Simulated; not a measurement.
Question: Name crystals whose computed values (PBEsol (plane waves, PAW)) fall in these windows: highest Γ mode, no LO–TO term (cm⁻¹) 480 to 660; Θ_D (K) 300 to 390.

Answer: 

```json
[
 {"crystal": "TaN, Pm-3m (Ta on 3c, N on 3d)", "highest Γ mode, no LO–TO term (cm⁻¹)": "569", "Θ_D (K)": "365"}
]
```
Others may fit too.

Typed or built starts, not in the databases checked: TaN, Pm-3m (Ta on 3c, N on 3d). Not the usual ambient phase: TaN, Pm-3m (Ta on 3c, N on 3d). The cell was relaxed under the symmetry of its start. Rows with no word on spin ran without spin polarisation. Spin–orbit coupling is left out wherever it is not named.

Potentials: the earlier of the program's two PAW sets. The files were generated under PBE; for other functionals the program regenerates the frozen cores, and for LDA and PBEsol the local potential too.
